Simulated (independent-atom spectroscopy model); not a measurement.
# X-ray reflectivity of TiN / MoS₂ / Ga₂O₃ / AlAs / Al₂O₃

Calculated: specular X-ray reflectivity by Parratt recursion with Névot-Croce roughness and Henke factors; no beam divergence or background; θ is the grazing angle of incidence, not 2θ. Photon energy 8047.8 eV; layers from the top.

```
layer  density (g/cm³)  thickness (nm)  roughness of its top (nm)
  TiN             4.57            14.3                       0.71
 MoS₂             4.88            2.53                       0.32
Ga₂O₃             5.53            7.83                       0.64
 AlAs             3.38             5.5                       0.76
Al₂O₃             3.95       substrate                       0.75
```

(θ (°), log₁₀ R): (0.080, -0.02), (0.110, -0.02), (0.140, -0.03), (0.170, -0.04), (0.200, -0.05), (0.230, -0.07), (0.260, -0.09), (0.290, -0.20), (0.320, -0.46), (0.350, -1.69), (0.380, -1.07), (0.410, -0.99), (0.440, -1.43), (0.470, -2.84), (0.500, -2.00), (0.530, -1.76), (0.560, -1.97), (0.590, -2.58), (0.620, -2.84), (0.650, -2.45), (0.680, -2.42), (0.710, -2.65), (0.740, -3.08), (0.770, -3.30), (0.800, -3.16), (0.830, -3.07), (0.860, -3.08), (0.890, -3.20), (0.920, -3.48), (0.950, -3.89), (0.980, -3.81), (1.010, -3.49), (1.040, -3.41), (1.070, -3.58), (1.100, -4.10), (1.130, -4.76), (1.160, -4.09), (1.190, -3.84), (1.220, -3.92), (1.250, -4.30)

The reflectivity stays below one half from 0.32° on. Away from its ends the grid shows 6 minima deeper than 0.02 in log₁₀ R, and log₁₀ R is -4.3 at 1.25°.
